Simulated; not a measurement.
A comparison from first-principles data. For a tunnel junction or a leaky gate film, the slowest evanescent state at the electrodes' Fermi level sets the resistance.

The yardstick is sapphire. The Fermi level is put at mid-gap. Of the planes computed for each crystal, the one with the slowest decay is listed. Wanted: the thickness for 8 decades of attenuation, and how many decades a 1.0 nm film gains over the reference.

Computed with a plane-wave PAW program, with an older set of its potentials. plane, in the cell as filed, gap, decay constant k, slowest state: r²SCAN, complex band structure, on cells taken as filed or relaxed beforehand.

Not checked to be the ambient phase: SrMgF4 (Cmc2₁, oS24); BaMgF4 (Cmc2₁, oS24); BaZnF4 (Cmc2₁, oS24); LaTaO4 (Cmc2₁, oS24). Cells under pressure at the level used (negative: too large): SrMgF4 (Cmc2₁, oS24) −3 GPa, sapphire −7 GPa. Spin–orbit coupling is left out unless named; no shift is given for SrMgF4 (Cmc2₁, oS24), BaMgF4 (Cmc2₁, oS24), BaZnF4 (Cmc2₁, oS24), LaTaO4 (Cmc2₁, oS24).

```tsv
crystal	plane, in the cell as filed	gap on the mesh (eV)	k at mid-gap (1/Å)	planes computed	slowest state
SrMgF4 (Cmc2₁, oS24)	(010)	7.53	0.536	2	at Γ
sapphire (α-Al2O3), reference	(100)	6.76	0.394	1	at Γ
BaMgF4 (Cmc2₁, oS24)	(010)	8.01	0.524	2	at Γ
BaZnF4 (Cmc2₁, oS24)	(010)	5.41	0.479	3	at Γ
LaTaO4 (Cmc2₁, oS24)	(110)	3.92	0.332	3	at Γ
```

The figures follow from the printed values by these rules: decades per nm = 2k × 10 Å/ln 10 = 8.686 k; thickness = 8/(decades per nm); extra decades of a 1.0 nm film = 1.0 × (row − reference).

From the table, find decades per nm, thickness and decades beyond the reference for LaTaO4 (Cmc2₁, oS24).


decades per nm: 8.686 × 0.332 = 2.884; thickness: 8/2.884 = 2.77 nm; decades beyond the reference: 1.0 × (2.884 − 3.422) = −0.5.

Rank all rows by decades per nm, highest first.

The same steps for every row:

```
crystal                        decades per nm  thickness (nm)  decades beyond the reference
-----------------------------  --------------  --------------  ----------------------------
SrMgF4 (Cmc2₁, oS24)                    4.656            1.72                           1.2
sapphire (α-Al2O3), reference           3.422            2.34                           0.0
BaMgF4 (Cmc2₁, oS24)                    4.551            1.76                           1.1
BaZnF4 (Cmc2₁, oS24)                    4.161            1.92                           0.7
LaTaO4 (Cmc2₁, oS24)                    2.884            2.77                          −0.5
```

Ranking by decades per nm, highest first: SrMgF4 (Cmc2₁, oS24) (4.656 ± 0.28) ≈ BaMgF4 (Cmc2₁, oS24) (4.551 ± 0.27), BaZnF4 (Cmc2₁, oS24) (4.161 ± 0.25), sapphire (3.422 ± 0.21), LaTaO4 (Cmc2₁, oS24) (2.884 ± 0.17). The ± follows from allowances picked for this note (decay constant k 6 %), carried to first order and added in quadrature; ≈ joins neighbours closer than their two ± added in quadrature. At the edge of that rule, so that a last digit could turn the call: BaMgF4 (Cmc2₁, oS24) and BaZnF4 (Cmc2₁, oS24). On this figure 3 of 4 candidates do clearly better than the reference.

The gaps are the functional's own, as a rule smaller than measured ones, and k shrinks with them; planes not computed could decay more slowly; interface matching and symmetry filtering by the electrodes are not included. Where several phases of a formula are at hand, those over 0.1 eV/atom above the lowest were not drawn (by r²SCAN where it compared them, else by the largest value; a layered or molecular lowest phase counts only with a dispersion term); other phases could lie lower still. Crystals of Pb, Bi, Tl or Hg, those whose gap spin–orbit coupling moves by over 0.3 eV, and those of Te, I or Sb with no such test at hand were not drawn. Values belong to the structures named, which need not be the stable ones; other polymorphs differ. The rows are a sample and no shortlist: familiar crystals first, some related and some not, whatever their agreement with measurement; tables with many equal figures were not kept. Limits of the draw: gap over 1 eV, no layered crystals, primitive or conventional cells alone; no unfamiliar magnets, and cubic perovskites only if shown or known to be stable. As a rule kept out of such tables: 4f compounds, open-shell compounds run without a Hubbard term, cells found unstable in the tests at hand, cells close to a higher symmetry, and runs set to a pressure or over 12 % in volume from the crystal's fullest run.
